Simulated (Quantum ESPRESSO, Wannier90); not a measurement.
**Wannierisation of ZrO$_{2}$ (fluorite)**

```xyz
3
Lattice="0.0000 2.5451 2.5451 2.5451 0.0000 2.5451 2.5451 2.5451 0.0000" Properties=species:S:1:pos:R:3 pbc="T T T"
Zr     0.0000     0.0000     0.0000
O      1.2725     1.2725     1.2725
O     -1.2725    -1.2725    -1.2725
```

Materials Project entry mp-1565; symmetrised, unrelaxed at this level. COD (Crystallography Open Database) records the formula in this space group. Ideal cubic forms of this type are often high-temperature phases that distort on cooling; symmetry holds the cell here, and its stability was not tested. Method: PBEsol plane waves in Quantum ESPRESSO 7.5 (PseudoDojo norm-conserving files, 68 Ry, no spin polarisation, no spin-orbit coupling), Bloch states on a 4×4×4 mesh through Γ, Wannier90 4.0.1. Density: 10×10×10 mesh, cold smearing 0.01 Ry.

The lattice is scaled uniformly with fixed fractional positions, and at each scale an atom-like model (Zr d, O p; disentangled, num_iter = 0) is made. Listed is the largest hopping of each kind of orbital pair shown, with the distance of the two functions' centres at scale 1; the mesh was not varied.

| scale | gap (eV) | modulus of t, Zr1 dxy–O3 pz at 2.20 Å (eV) | modulus of t, O2 px–O3 px at 2.55 Å (eV) |
|---|---|---|---|
| 0.960 | 3.605 | 1.277 | 0.836 |
| 0.980 | 3.450 | 1.187 | 0.808 |
| 1.000 | 3.295 | 1.103 | 0.778 |
| 1.020 | 3.133 | 1.026 | 0.747 |
| 1.040 | 2.971 | 0.955 | 0.715 |

With |t| ∝ d^(−η), find η for each hopping from the ends of the series, and the volume deformation potential of the gap at scale 1.


- Zr1 dxy–O3 pz at 2.20 Å: η = −ln(0.955/1.277)/ln(1.040/0.960) = 3.6
- O2 px–O3 px at 2.55 Å: η = −ln(0.715/0.836)/ln(1.040/0.960) = 2.0
Harrison's rules would take η = 3.5, 2.0 for these pairs; they describe atomic orbitals, while these are orthogonalised and change shape with the volume.
Volume deformation potential of the gap: dE_g/d ln V = (3.133 − 3.450)/(3 ln(1.020/0.980)) = -2.6 eV.
